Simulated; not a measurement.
# Two inputs for NaNbGaP3O12

Cell: a Materials Project structure (computed, not necessarily an observed phase), taken as it stands.

Space group R3c:H (No. 161); a = 8.6647, c = 22.5466 Å, γ = 120.00°.

```csv
site,Wyckoff,site symmetry,x,y,z
Na,6a,3.,0.0000,0.0000,0.4964
Nb,6a,3.,0.0000,0.0000,0.6450
Ga,6a,3.,0.0000,0.0000,0.3521
P,18b,1,0.9593,0.3419,0.5846
O13,18b,1,0.2065,0.0333,0.3063
O19,18b,1,0.7981,0.9698,0.6949
O25,18b,1,0.0235,0.8344,0.4092
O31,18b,1,0.9735,0.1680,0.5905
```

One atom of each set is listed; the run and its k-mesh use a cell of 36 atoms with edges of 9.03, 9.03, 9.03 Å.

Reference run. Level of theory: DFT, PBE, plane waves and PAW, scalar-relativistic, 420 eV cutoff, Γ-centred 3×3×3 k-points, Fermi–Dirac smearing 0.02 eV.

**Question.** The input is changed as follows: `scf.occupations.width`: 0.02 → not typed; `scf.occupations.method`: fermi_dirac → tetrahedron_uncorrected; `kpoints.mp_grid.grid`: [3, 3, 3] → [2, 2, 2]; `hamiltonian.xc`: pbe → r2scan. What happens to V_zz (10²¹ V/m²) and η?

**Answer.** 

```
site  V_zz reference  η reference  V_zz changed  η changed
  Na           -0.89         0.00         -0.91       0.00
  Nb           -0.22         0.00         -0.33       0.00
  Ga            0.24         0.00          0.23       0.00
   P           -3.23         0.46         -3.42       0.50
 O13           11.62         0.16         11.62       0.16
 O19            9.53         0.03          9.73       0.03
 O25           10.89         0.33         10.97       0.33
 O31            9.49         0.21          9.70       0.21
```

The largest change of V_zz is on O31, from 9.49 to 9.70. In per cent, |V_zz| changes by +2 on Na, +6 on P, 0 to +2 on O (all sites that start above 0.5). The cutoff that the program takes moves with it, from 420 to 500 eV. Its pressure is -6 GPa, against -1 GPa in the reference run. SCF iterations: 8 and 9. New warnings: band table not solved further. In the changed run the k-mesh is coarser than the standard one, so its values aren't converged ones.

On the reference run: The largest force is 0.5 eV/Å, so the atoms aren't at the calculated equilibrium and relaxing them would move these values. Without spin–orbit coupling (the program notes it for Nb) the gradients can shift by some per cent, and by up to a factor of two, as the program warns.

Cost: of two timed runs behind this (inputs of 36 atoms), the shorter needed 58 s of wall time and the longer 64 s, on one thread of Intel Xeon Platinum 8375C (Ice Lake). Launch command: `dft run input.yaml --threads 1 --pin off --max-ram 2560MiB --backend cpu --events-out ev --progress --plain --runs-dir out`. The hosts were shared, and the program was a development build.
